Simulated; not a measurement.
**Kick test of a cell of LaTeH**

It was reached by relaxing an invented guess, and it needn't be the stable form of this composition.

Method: DFT PBE, scalar-relativistic, plane waves, PAW. Plane waves to 420 eV, a k mesh through Γ of 8×8×6 on the computed 6-atom cell and Gaussian smearing (0.01 eV); no spin polarisation.

The cell below (6 atoms, space group P4/nmm (No. 129)) is relaxed within its symmetry.

```cif
data_structure
_symmetry_space_group_name_H-M 'P 1'
_symmetry_Int_Tables_number 1
_cell_length_a 4.3808
_cell_length_b 4.3808
_cell_length_c 7.1018
_cell_angle_alpha 90.000
_cell_angle_beta 90.000
_cell_angle_gamma 90.000
_cell_volume 136.30
loop_
_atom_site_label
_atom_site_type_symbol
_atom_site_fract_x
_atom_site_fract_y
_atom_site_fract_z
_atom_site_occupancy
La1 La 0.00000 0.50000 0.17644 1
La2 La 0.50000 0.00000 0.82356 1
Te1 Te 0.00000 0.50000 0.66909 1
Te2 Te 0.50000 0.00000 0.33091 1
H1 H 0.00000 0.00000 0.00000 1
H2 H 0.50000 0.50000 0.00000 1
```

For the test a repeat of it with 12 atoms (edges 4.38, 4.38, 14.20 Å) was strained at random (σ = 1.5 % a component), the atoms were moved at random (σ = 0.15 Å), and all was relaxed again on a coarse 6×6×2 mesh (in the run’s order of axes) with 0.20 eV smearing, with no symmetry imposed.

These runs have no spin–orbit coupling, which can matter for Te.

Problem. Is the structure stable against such a distortion?

Solution. It returns, within 1 meV/atom of the unmoved cell on that mesh and with the same symmetry when read at 0.1 Å. So it is stable against the distortions that fit this cell and that this random move excites. Modes that don't fit the cell aren't tested.

Wall-clock times, where recorded: PBE single point (12 atoms), 13 s; PBE cell relaxation (2 runs, 6 to 12 atoms), 19 s to 4.3 min each. They ran on one thread of Intel Xeon 6975P-C (Granite Rapids). Launch command: `dft run input.yaml --threads 1 --pin off --max-ram 2560MiB --backend cpu --events-out ev --progress --plain --runs-dir out`. Each time covers all that its run computed. The hosts were shared, so the times are rough. The program was a development build.
